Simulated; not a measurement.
Crystals of one structure type (bcc (W type)), relaxed and computed with DFT-LDA with PAW potentials.

```tsv
crystal	a (Å)	spin order and moments (μB)
Li	3.363	not spin-polarised
Na	4.053	not spin-polarised
Ca	4.216	not spin-polarised
V	2.926	moments vanished
Fe	2.751	ferromagnetic; net 2.01 per atom; largest site about 2.1
Rb	5.371	not spin-polarised
Ba	4.751	not spin-polarised
W	(withheld)	not spin-polarised
```

What belongs in the gaps?


- W, a (Å): 3.136

Spin orders computed, not proven ground states: Fe, bcc (W type) ferromagnetic. Not the usual ambient phase: Ca, bcc (W type). Relaxed far from the usual cell of the phase: Ba, bcc (W type). Began spin-polarised and lost the moments: V, bcc (W type). All cells were relaxed under the symmetry of their starts (and spin orders); stability against distortions was not tested throughout. Rows with no word on spin ran without spin polarisation. Scalar-relativistic: spin–orbit coupling is off unless named, which matters more the heavier the elements.

Potentials: the earlier of the program's two PAW sets. The files were generated under PBE; for other functionals the program regenerates the frozen cores, and for LDA and PBEsol the local potential too.
